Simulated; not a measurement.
# Two runs on RaF₂

The cell is COD entry 1010655, as deposited and not checked against the literature; nothing was relaxed. It is an old determination, and later ones may differ. The listed cell was then made from it by scaling, straining or moving an atom.

First run: DFT, PBE, all-electron PAW with datasets made for the crystal, scalar-relativistic.

Command: `dft run input.yaml --threads 1 --pin off --max-ram 4096MiB --backend cpu --events-out ev --progress --plain --runs-dir out` The run took 19 s on 1 thread of Arm Neoverse V1, on a shared host, peak memory 0.68 GiB.

```yaml
crystal:
  lattice:
    - [0.0, 3.184, 3.184]
    - [3.184, 0.0, 3.184]
    - [3.184, 3.184, 0.0]
  atoms:
    - { symbol: Ra, position: [0.0078517588, 0.0078517588, -0.0078517588] }
    - { symbol: F, position: [0.25, 0.25, 0.25] }
    - { symbol: F, position: [0.75, 0.75, 0.75] }
kpoints:
  mp_grid: { grid: [8, 8, 8] }
scf:
  occupations: { method: fermi_dirac, width: 0.03 }
hamiltonian:
  xc: pbe
  pseudopotentials: { kind: all_electron, datasets: crystal }
output:
  forces: true
  stress: true
  eigenvalues: true
  efg: { contact_densities: true }
```

Result: converged; pressure 1.87 GPa; largest force 0.168 eV/Å; gap on the k mesh 6.07 eV; 8 SCF iterations.

Spin–orbit coupling is left out, though it moves levels of the heavy atoms by tenths of an eV or more.

The input is then changed:

```diff
@@ -12,7 +12,9 @@
 scf:
   occupations: { method: fermi_dirac, width: 0.03 }
+  mixing: { preconditioner: kerker }
 hamiltonian:
   xc: pbe
   pseudopotentials: { kind: all_electron, datasets: crystal }
+  dispersion: d4
 output:
   forces: true
@@ -20,3 +22,5 @@
   eigenvalues: true
   efg: { contact_densities: true }
+basis:
+  xc_grid: 4
```

Task: What does the second run give?

Result: It converged; pressure 0.74 GPa; largest force 0.167 eV/Å; gap on the k mesh 6.07 eV; 10 SCF iterations.
